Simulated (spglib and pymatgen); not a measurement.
Space group Fm-3m (No. 225); a = 5.209 Å, b = 5.209 Å, c = 5.209 Å, α = 90.00°, β = 90.00°, γ = 90.00°

| atom | site | symmetry | x | y | z |
|---|---|---|---|---|---|
| Mg | 4a | m-3m | 0.0000 | 0.0000 | 0.0000 |
| S | 4b | m-3m | 0.5000 | 0.5000 | 0.5000 |

All Mg atoms are moved by 0.15 Å along [001], the rest is kept.

Question: Give the symmetry of the changed crystal and its independent sites.

Answer: Tetragonal, point group 4mm (order 8, from 48), Pearson symbol tI4. Geometry alone; nothing is said of energy. Sites in one of the equivalent settings:

Space group I4mm (No. 107); a = 3.6832 Å, b = 3.6832 Å, c = 5.2088 Å, α = 90.00°, β = 90.00°, γ = 90.00°

```tsv
atom	site	symmetry	x	y	z
Mg	2a	4mm	0.0000	0.0000	0.9712
S	2a	4mm	0.0000	0.0000	0.5000
```

Coordinates from mp-1315 of the Materials Project (computed, not measured). Analysis: spglib and pymatgen, 0.01 Å.
